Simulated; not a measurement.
A 6-atom cell of CaPbI4 (P2/m) from a materials database, relaxed with r2SCAN+rVV10, was run under altered settings. All numbers are computed, without spin polarisation but where a row says otherwise.

```xyz
6
Lattice="6.9766 0.0000 -0.0133 0.0000 4.5093 0.0000 -0.0425 0.0000 7.8922" Properties=species:S:1:pos:R:3 pbc="T T T"
Ca   -0.0212    2.2546    3.9461
Pb    0.0000    0.0000    0.0000
I     1.7692    0.0000    2.6965
I     1.8012    2.2546    6.5005
I     5.1329    2.2546    1.3784
I     5.1649    0.0000    5.1825
```

The base run's other keys:
```yaml
kpoints:
  mp_grid: { grid: [2, 4, 2] }
hamiltonian:
  xc: hse06
scf:
  occupations: { method: fixed }
  n_extra_bands: 5
```

It takes 16 iterations with 4845 plane waves at 420 eV and 12 k points, and leaves a mean stress of +0.76 GPa. The gap over this mesh is 3.611 eV. It ran on 4 threads of Intel(R) Xeon(R) Processor @ 2.50GHz (Skylake/Cascade Lake), with other jobs on the host.

Outcomes, with energy and stress as changes against the base:
```
                                  setting    outcome  ΔF (meV/atom)  Δ mean stress (GPa)  gap on the mesh (eV)  iterations  wall time
PBE hybrid, exx coeff 0.05, omega 0.1 1/Å  converged              –                 +0.3                 3.083          12      2 min
PBE hybrid, exx coeff -0.2, omega 0.3 1/Å    refused              –                    –                     –           –     0.05 s
```
A dash marks a value that wasn't obtained or can't be compared. Stress is positive in compression. The base took 2.2 min. The base's mesh is coarse for a hybrid, so its own values aren't converged.

- PBE hybrid, exx coeff 0.05, omega 0.1 1/Å. That is 5 % exact exchange, screened with ω = 0.1 1/Å, against HSE06's 25 % screened at 0.208 1/Å. The mean stress moves by +0.3 GPa and the gap on the mesh by -0.529 eV (to 3.083). Totals of different functionals aren't comparable. The program warns that on this mesh the truncation of the exchange isn't bounded, so part of the change can be an error of the mesh.
- PBE hybrid, exx coeff -0.2, omega 0.3 1/Å. The input is refused before any iteration. Error: invalid value for `hamiltonian.xc.exx.coeff`: must be finite and in (0, 1]; got -0.2

Spin-orbit coupling is left out; in compounds of Pb, Bi, Tl or Hg it can lower a gap by up to about 1 eV, split its edges or invert the bands.

The stress of a hybrid is loosely converged in these runs.

The meshes of the hybrids are coarse, so their gaps aren't converged to the digits shown.
